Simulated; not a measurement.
**Data sheet: Li$_{3}$Sb (DFT)**

Li₃Sb:
```
CELL_PARAMETERS angstrom
      0.00000     3.27246     3.27246
      3.27246     0.00000     3.27246
      3.27246     3.27246     0.00000
ATOMIC_POSITIONS crystal
  Li 0.50000 0.50000 0.50000
  Li 0.75000 0.75000 0.75000
  Li 0.25000 0.25000 0.25000
  Sb 0.00000 0.00000 0.00000
```

Space group Fm-3m (No. 225); conventional cell a = b = c = 6.545 Å, α = β = γ = 90.00°.

Method: r²SCAN in a plane-wave PAW code. The cell and atoms are relaxed at this level. Other levels are named where they apply.

**Cell and energy**

```json
{
  "volume_per_atom": "17.52 Å³",
  "density": "3.38 g/cm³",
  "Formation energy from the elements (no fitted shifts)": "-0.73 eV/atom"
}
```

**Electronic structure**

```json
{
 "band_gap": "1.10 eV (indirect)",
 "valence_band_maximum": "on the K–Γ line, 83 % of the way from K",
 "conduction_band_minimum": "at X (3 equivalent valleys)",
 "smallest_direct_gap_on_the_standard_path": "3.01 eV",
 "electron_effective_mass": "0.27, 0.27, 0.75 mₑ (principal values)",
 "Electron effective mass with spin–orbit coupling": "0.27, 0.27, 0.75 mₑ (principal values)",
 "hole_effective_mass": "0.14, 0.36, 4.0 mₑ (principal values)",
 "Hole effective mass with spin–orbit coupling, band 1 of 2 at the edge": "0.29 along [100], 0.71 along [110], 0.94 along [111] (mₑ)",
 "Hole effective mass with spin–orbit coupling, band 2 of 2 at the edge": "0.25 along [100], 0.16 along [110], 0.16 along [111] (mₑ)",
 "HSE06 gap on the r²SCAN cell": "1.19 eV",
 "Gap with spin–orbit coupling": "0.91 eV"
}
```

**Mechanics**

```json
{
  "Bulk modulus (Birch–Murnaghan fit)": "33.7 GPa",
  "Pressure derivative B′": "3.8"
}
```

**Charges**

```json
{
 "bader_charges": "Li +0.85 to +0.88, Sb -2.58 e"
}
```

The first step of the workflow began from a Materials Project structure, measured or hypothetical; the Crystallography Open Database files this formula in space group No. 225, but the cells were not matched. Its standing as an ambient phase is unchecked. The cell was relaxed with r²SCAN under the symmetry of its start; its stability against distortions is not shown here. The references are the lowest solids computed at this level, not always the standard phases. Scalar-relativistic: spin–orbit coupling is off unless named, which matters more the heavier the elements.

Potentials: the later of the program's two PAW sets.
